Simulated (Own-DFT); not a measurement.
# Strain and stress in 2H SiC, 72 atoms (C36Si36)

These are calculations, not measurements. They come from Own-DFT, an in-house plane-wave density functional program, since retired, whose code no person has reviewed. Each row is one single-point run on a periodic cell that was not relaxed, without spin or spin-orbit coupling.

Settings of every run: PBE; PseudoDojo norm-conserving scalar-relativistic files; cutoff 42 hartree; 4 x 4 x 3 k mesh centred on Gamma; Fermi-Dirac smearing of 0.1 eV.

Known limits: forces on such cells passed a denser k mesh, each cell not checked; stress not checked against mesh or cutoff.

Unstrained cell vectors in Å: (9.248, 0.000, 0.000); (-4.624, 8.009, 0.000); (0.000, 0.000, 10.068). The unstrained cell has measured lattice constants (interpolated for alloys), not those of this functional. That, the random moves and any unrelaxed bonds set the pressure at no strain. Each run strains this cell uniformly, with the atoms carried along. Every atom was also moved at random, by a Gaussian of width 0.05 Å on each axis. Strain is the symmetric tensor, in per cent. Stress is positive in tension, and the pressure is minus a third of its trace.

```
run,e_xx (%),e_yy (%),e_zz (%),e_yz (%),e_xz (%),e_xy (%),s_xx (GPa),s_yy (GPa),s_zz (GPa),s_yz (GPa),s_xz (GPa),s_xy (GPa),P (GPa),E (meV/atom)
1,0.83,0.77,-0.38,1.70,-1.39,1.47,-0.09,0.50,-8.77,5.04,-4.22,6.97,2.78,15.2
2,-0.59,1.53,-0.13,-1.94,-1.23,-1.34,-5.00,2.37,-8.09,-6.63,-3.51,-5.10,3.57,25.0
3,0.89,0.42,0.75,-1.61,-1.13,1.44,0.19,-0.89,-3.19,-3.78,-4.03,6.69,1.30,32.5
4,-0.53,1.33,0.36,-0.81,1.79,-0.51,-7.40,2.12,-4.90,-1.97,7.06,-2.84,3.39,36.9
5,1.81,-1.91,0.11,-0.44,1.91,-1.85,3.20,-13.73,-5.77,-2.11,6.13,-8.97,5.44,25.1
6,0.48,1.82,1.94,-1.64,-0.26,-0.12,1.28,4.48,5.62,-4.98,-0.89,-1.07,-3.79,0.0
7,-1.28,-1.23,-1.95,-1.25,-1.53,-0.76,-12.60,-15.44,-20.66,-3.64,-4.27,-2.07,16.23,43.2
8,-1.76,-1.46,0.50,-1.60,0.13,0.62,-16.07,-14.17,-6.68,-4.23,-0.80,4.11,12.31,33.0
9,1.89,0.99,0.44,-0.82,-1.38,-0.94,6.59,2.88,-4.06,-2.82,-4.02,-3.79,-1.80,2.9
10,0.75,0.91,0.16,-0.09,0.58,-0.46,0.55,1.94,-6.89,-0.24,1.91,-2.58,1.47,7.5
11,0.49,1.00,1.89,1.54,-0.30,0.99,-0.80,1.98,3.70,5.00,-1.27,4.97,-1.63,5.6
12,-1.75,-1.55,-0.35,1.20,0.40,0.55,-17.13,-17.14,-9.32,3.80,1.60,3.81,14.53,32.4
13,0.80,-0.47,-1.99,-0.19,-0.29,1.78,-3.11,-7.37,-18.11,0.60,-1.56,9.37,9.53,34.1
14,1.36,1.15,-1.07,0.92,1.72,-1.76,3.63,2.06,-14.92,3.03,5.90,-8.21,3.08,31.2
15,0.76,0.91,-0.39,1.31,1.18,1.45,1.33,0.40,-9.04,4.45,3.96,6.27,2.44,13.9
16,1.58,-1.10,-0.02,1.09,-1.99,-0.69,3.37,-5.91,-9.02,4.29,-6.00,-2.62,3.85,5.5
17,-0.78,-0.40,1.17,-0.20,-0.07,0.19,?,?,?,?,?,?,?,?
```

E is the free energy for each atom above the lowest run shown.

## Worked fit

Each stress component was fitted by least squares to a constant and the strains of the runs shown, as fractions, with shears doubled. Shear strains stay in the fit of a normal stress only where such slopes are resolved. The slopes, in GPa:

| stress | at no strain | per e_xx | per e_yy | per e_zz | scatter |
|---|---|---|---|---|---|
| s_xx | -4.8 | 548 ± 22 | 118 ± 22 | 32 ± 25 | 0.98 |
| s_yy | -5.1 | 158 ± 27 | 524 ± 27 | 53 ± 31 | 1.20 |
| s_zz | -7.6 | 28 ± 24 | 25 ± 25 | 599 ± 28 | 1.08 |

Each shear stress against twice its own strain: yz 149 ± 7, xz 158 ± 5, xy 229 ± 5 GPa. These are stiffnesses along x, y and z of the frame in which the cell vectors are given, which need not be the crystal's axes. The atoms are held to the strained lattice; where symmetry lets them move under strain, relaxing them would lower some slopes. The table should be nearly symmetric about its diagonal, and what it lacks of that shows the noise. A ninth of its sum, 232 ± 4 GPa, estimates the bulk modulus near the mean pressure of these runs, 4.5 GPa, so it lies above the value at zero pressure.

## Withheld run

Question: what normal stresses and pressure should run 17 give?

The fit gives s_xx = -9.2, s_yy = -7.8, s_zz = -0.9 and P = 6.0 GPa. The calculation gave -9.11, -6.82, 0.34 and P = 5.20 GPa.
